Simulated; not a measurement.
A run. Input:

Input:
```yaml
crystal:
  lattice:
    - [0.0, 2.1337623071, 2.1337623071]
    - [2.1337623071, 0.0, 2.1337623071]
    - [2.1337623071, 2.1337623071, 0.0]
  atoms:
    - { symbol: O, position: [0.0, 0.0, 0.0] }
    - { symbol: Zn, position: [0.5, 0.5, 0.5] }
kpoints:
  mp_grid: { grid: [10, 10, 10] }
hamiltonian:
  xc: r2scan
  pseudopotentials: { kind: paw }
scf:
  occupations: { method: fixed }
output:
  optics: { e_range: [0.0, 15.0], de: 0.05, sigma: 0.1, bands: { spectra_wanted_up_to: 12 eV } }
```

Output (shortened):

```
output.optics: the spectra are integrated over the Brillouin zone by k·p interpolation around the k-points, where levels, occupations, output.optics.sigma and …
Pseudopotential: O, paw, valence charge 6
Pseudopotential: Zn, paw, valence charge 12
Functional definition: r2SCAN
Crystal: 2 atoms, lattice volume = 19.430 Å³
Basis set: ecut = 500 eV, 531 PW (Γ), exchange–correlation on 96×96×96 points (64 copies of the dense FFT grid, shifted against one another)
Bands: 13, of which v1, the nominal top of the filled ones, is band 9 counted from 1 (8 counted from 0)
Symmetry: 48 space group operations
Space group: Fm-3m (ITA 225), of the structure as read, at distance tolerance 2.7e-5 Å
k-points: 47 of 1000
SCF iter   1: F=—  HF=-3894.710332 eV  |F-HF|=—  |Δ(HF+E_count)|=         —  Δρ=2.36e-2  dr2=5.23e-2  dr2_τ=4.80e-2  ethr=1.77e-3  ⟨swp⟩=4.9  Hψ=3082  notcnv=0  defer=83
preconditioner: auto → none
SCF iter   2: F=—  HF=-3894.721945 eV  |F-HF|=—  |Δ(HF+E_count)|=   1.16e-2  Δρ=4.44e-3  dr2=2.58e-3  dr2_τ=4.41e-4  ethr=2.91e-4  ⟨swp⟩=2.3  Hψ=1467  notcnv=0  defer=87
SCF iter   3: F=—  HF=-3894.720435 eV  |F-HF|=—  |Δ(HF+E_count)|=   1.51e-3  Δρ=4.76e-3  dr2=1.61e-3  dr2_τ=1.23e-4  ethr=1.43e-5  ⟨swp⟩=2.5  Hψ=1119  notcnv=0  defer=91
SCF iter   4: F=—  HF=-3894.720524 eV  |F-HF|=—  |Δ(HF+E_count)|=   8.91e-5  Δρ=2.20e-3  dr2=8.16e-4  dr2_τ=7.88e-5  ethr=8.95e-6  ⟨swp⟩=3.0  Hψ=1143  notcnv=0  defer=92
SCF iter   5: F=—  HF=-3894.720337 eV  |F-HF|=—  |Δ(HF+E_count)|=   1.87e-4  Δρ=1.40e-4  dr2=1.42e-6  dr2_τ=6.24e-7  ethr=4.53e-6  ⟨swp⟩=2.2  Hψ=938  notcnv=0  defer=82
SCF iter   6: F=—  HF=-3894.720338 eV  |F-HF|=—  |Δ(HF+E_count)|=   1.06e-6  Δρ=4.01e-5  dr2=1.46e-7  dr2_τ=8.73e-9  ethr=7.90e-9  ⟨swp⟩=2.1  Hψ=1013  notcnv=0  defer=2
SCF iter   7: F=—  HF=-3894.720338 eV  |F-HF|=—  |Δ(HF+E_count)|=   1.61e-8  Δρ=1.83e-6  dr2=2.40e-10  dr2_τ=5.42e-11  ethr=8.10e-10  ⟨swp⟩=2.7  Hψ=1011  notcnv=0  defer=2
SCF iter   8: F=-3894.720338 eV  HF=-3894.720338 eV  |F-HF|=7.28e-12  |Δ(HF+E_count)|=  2.71e-10  Δρ=2.49e-7  dr2=4.86e-12  dr2_τ=9.91e-13  ethr=1.00e-12  ⟨swp⟩=5.4  Hψ=2490  notcnv=0
SCF 1 converged in 8 iterations: F = -3894.720338 eV  dr2 = 4.86e-12
NSCF: frozen V_eff on 47 k-points
Optics k sum: 0 of 47 k-points
Optics k sum: 3 of 47 k-points
Optics k sum: 5 of 47 k-points
Optics k sum: 8 of 47 k-points
Optics k sum: 10 of 47 k-points
Optics k sum: 12 of 47 k-points
Optics k sum: 15 of 47 k-points
Optics k sum: 17 of 47 k-points
Optics k sum: 19 of 47 k-points
Optics k sum: 22 of 47 k-points
Optics k sum: 24 of 47 k-points
Optics k sum: 26 of 47 k-points
Optics k sum: 29 of 47 k-points
Optics k sum: 31 of 47 k-points
Optics k sum: 33 of 47 k-points
Optics k sum: 36 of 47 k-points
Optics k sum: 38 of 47 k-points
Optics k sum: 40 of 47 k-points
Optics k sum: 43 of 47 k-points
Optics k sum: 45 of 47 k-points
Optics k sum: 47 of 47 k-points
Optics k sum: 0 of 47 k-points
Optics k sum: 3 of 47 k-points
Optics k sum: 5 of 47 k-points
Optics k sum: 8 of 47 k-points
Optics k sum: 10 of 47 k-points
Optics k sum: 12 of 47 k-points
Optics k sum: 15 of 47 k-points
Optics k sum: 17 of 47 k-points
Optics k sum: 19 of 47 k-points
Optics k sum: 22 of 47 k-points
Optics k sum: 24 of 47 k-points
Optics k sum: 26 of 47 k-points
Optics k sum: 29 of 47 k-points
Optics k sum: 31 of 47 k-points
Optics k sum: 33 of 47 k-points
Optics k sum: 36 of 47 k-points
Optics k sum: 38 of 47 k-points
Optics k sum: 40 of 47 k-points
Optics k sum: 43 of 47 k-points
Optics k sum: 45 of 47 k-points
Optics k sum: 47 of 47 k-points
NSCF: frozen V_eff on 1 k-points
NSCF: frozen V_eff on 1 k-points
output.optics: what the bands over the 16 summed would add to eps1, eps2 and the energy-loss function is held between a lower and an upper bound (8 Lanczos …
SCF converged after 8 iterations
Free energy (F): -3894.720338 eV
Harris-Foulkes:  -3894.720338 eV  (|F-HF|=7.28e-12)
Internal energy: -3894.720338 eV  (E = F + TS)
E sigma→0 (E₀):  -3894.720338 eV
Fermi energy:    9.814010 eV
--- Per-component energies (eV) ---
  E_band       = 73.595465
  E_kinetic    = 307.407996
  E_local      = -1709.877471  (includes V_loc(G=0)·N_el)
  E_nonlocal   = 673.509182
  E_hartree    = 705.127978
  E_xc         = -196.560168
  E_vxc        = -157.888261  (∫ρ·V_xc dr)
  E_paw        = -2017.031479  (= ΣΔE_a)
  E_vpaw       = -459.185463  (= ΣTr[D̂ρ^β])
  E_aug_tail   = 0.001116  (compensation charges beyond the density's cutoff)
  E_vtau       = 9.372388  (kinetic-family band-sum trace: ∫τ·v_τ [+ j·A + Jᵃ·Aᵃ] dr)
  E_ewald      = -1657.082932
  E_core_change = -0.214560  (= ΣΔE_core)
  E_smearing   =  0.000000  (= −TS)
  E_closure    =  0.000000  (closes the sum)
  Σ components = -3894.720338   (vs F -3894.720338, Δ=0.00e0)
  [band-id]    e_kinetic+e_local+e_nonlocal+2·e_hartree+e_vxc+e_vpaw+e_augmentation_tail+e_vtau = 73.595442   (vs E_band 73.595465, Δ=-2.28e-5)
--- Band table (eV; the first three rows and the last of 47) ---
  k-point 0: bands = ["-9.7758", "4.8633", "4.8633", "4.8633", "5.0632", "5.0632", "8.3759", "8.3759", "8.3759", "11.3812", "28.6367", "28.6367", "28.6367"]
  k-point 1: bands = ["-9.6680", "4.7815", "4.8386", "4.8386", "4.9720", "4.9720", "7.6069", "8.5467", "8.5467", "12.2654", "25.8266", "28.0452", "28.0452"]
  k-point 2: bands = ["-9.3711", "4.3788", "4.5363", "4.5363", "5.0256", "5.0256", "6.5805", "8.9439", "8.9439", "13.7717", "23.1926", "26.5047", "26.5047"]
  k-point 46: bands = ["-8.2585", "4.1110", "4.1243", "4.2189", "5.3875", "5.5870", "6.0664", "6.5306", "7.6747", "17.1756", "21.2495", "21.2740", "23.3448"]
```

Cost: around 7 core-seconds (rough) on shared cores.

This is a known high-pressure phase of the composition, computed here at zero pressure and temperature. The cell was relaxed with r²SCAN under the symmetry of its start; its stability against distortions is not shown here. The volume moved by 16 % from the start of the relaxation.

Potentials: the later of the program's two PAW sets.

The program is a plane-wave DFT code.
